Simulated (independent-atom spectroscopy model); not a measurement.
Simulated characterisation of Gd₂InGe₂

Density 8.375 g/cm³ (from a cell in the Crystallography Open Database); formula mass 575 g/mol; mass fractions Gd 54.7 %, In 20.0 %, Ge 25.3 %.

**Electron-excited X-ray lines.** Calculated thin-foil intensities (RBEB ionisation, xraylib yields and rates) for an ideal detector. Only a fixed set of main lines is modelled (Kα, Kβ; from Sc Lℓ, Lη, Lα, Lβ1-4,6,15, Lγ1-3; from Gd Mα and Mβ, which are rough), and Siegbahn partners within 80 eV are merged at their weighted mean. Lines under 0.5 % are left out.

Conditions: 300 keV beam, spectrum up to 10 keV.

| energy (keV) | assignment | relative intensity |
| --- | --- | --- |
| 1.037 | Ge Lℓ | 4.9 |
| 1.068 | Ge Lη | 1.9 |
| 1.185 | Gd Mα1,2 | 54.5 |
| 1.188 | Ge Lα1,2 | 100.0 |
| 1.217 | Gd Mβ | 21.8 |
| 1.219 | Ge Lβ1 | 42.3 |
| 1.291 | Ge Lβ3,4 | 5.5 |
| 2.905 | In Lℓ | 1.9 |
| 3.112 | In Lη | 0.59 |
| 3.286 | In Lα1,2 | 51.8 |
| 3.487 | In Lβ1 | 20.3 |
| 3.559 | In Lβ3,4 | 5.3 |
| 3.714 | In Lβ2,15 | 5.7 |
| 3.922 | In Lγ1 | 2.3 |
| 4.160 | In Lγ2,3 | 1.0 |
| 5.362 | Gd Lℓ | 4.1 |
| 6.050 | Gd Lη | 1.2 |
| 6.054 | Gd Lα1,2 | 98.8 |
| 6.687 | Gd Lβ4 | 8.6 |
| 6.713 | Gd Lβ1 | 44.5 |
| 6.832 | Gd Lβ3 | 12.3 |
| 6.867 | Gd Lβ6 | 0.95 |
| 7.102 | Gd Lβ2,15 | 16.8 |
| 7.790 | Gd Lγ1 | 7.8 |
| 8.098 | Gd Lγ2,3 | 5.1 |
| 9.876 | Ge Kα1,2 | 89.8 |

**Electron mean free paths.** Calculated: TPP-2M for λ, Dirac partial waves of free atoms for elastic scattering, and the effective attenuation length L = λ(1 − 0.738 ω), ω being the single-scattering albedo. The TPP-2M gap parameter is set to 0, which shortens the paths if the solid is an insulator. Both formulas are extrapolated above 2 keV.

TPP-2M valence count per formula unit: 29; free-electron plasmon energy 18.7 eV.

| energy (eV) | inelastic λ (nm) | elastic (nm) | transport (nm) | albedo | attenuation length (nm) |
| --- | --- | --- | --- | --- | --- |
| 100 | 0.509 | 0.288 | 1.27 | 0.285 | 0.401 |
| 500 | 1.17 | 0.621 | 2.25 | 0.341 | 0.874 |
| 1200 | 2.21 | 0.969 | 5.37 | 0.291 | 1.73 |
| 3000 | 4.54 | 1.60 | 17.0 | 0.211 | 3.83 |
| 3210 | 4.79 | 1.66 | 18.7 | 0.204 | 4.07 |
| 3800 | 5.50 | 1.83 | 23.6 | 0.189 | 4.73 |
| 8000 | 10.2 | 2.87 | 69.3 | 0.128 | 9.22 |
| 10000 | 12.3 | 3.30 | 96.3 | 0.113 | 11.3 |

**Photoelectron survey.** Simulated without chemical shifts from Dirac-Slater cross sections, dipole angular factors and TPP-2M paths; analyser transmission is flat. The TPP-2M gap parameter is set to 0, which shortens the paths if the solid is an insulator. Listed are full shells bound by more than 14 eV, with kinetic energy above 150 eV and area above 1 % of the strongest (a doublet is listed only if both partners pass the cuts on binding and kinetic energy, and then whole if its stronger partner passes 1 %); Auger lines and the 2s levels of N, O and F are left out, and shallow levels are bands in real solids.

Conditions: photon energy 1253.6 eV, 60° between source and analyser.

```
binding energy (eV)  assignment  relative intensity
               16.9    In 4d5/2                 7.7
               17.7    In 4d3/2                 5.3
               20.0       Gd 5p                 8.4
               29.2    Ge 3d5/2                10.7
               29.8    Ge 3d3/2                 7.3
               36.0       Gd 5s                 2.9
               73.5       In 4p                12.1
              120.8    Ge 3p3/2                24.6
              122.9       In 4s                 3.6
              124.9    Ge 3p1/2                12.7
              142.6       Gd 4d               100.0
              180.1       Ge 3s                11.5
              271.0    Gd 4p3/2                31.9
              286.0    Gd 4p1/2                13.7
              378.6       Gd 4s                11.6
              443.9    In 3d5/2                56.4
              451.4    In 3d3/2                38.5
              665.3    In 3p3/2                26.0
              703.2    In 3p1/2                11.9
              827.2       In 3s                 7.5
```
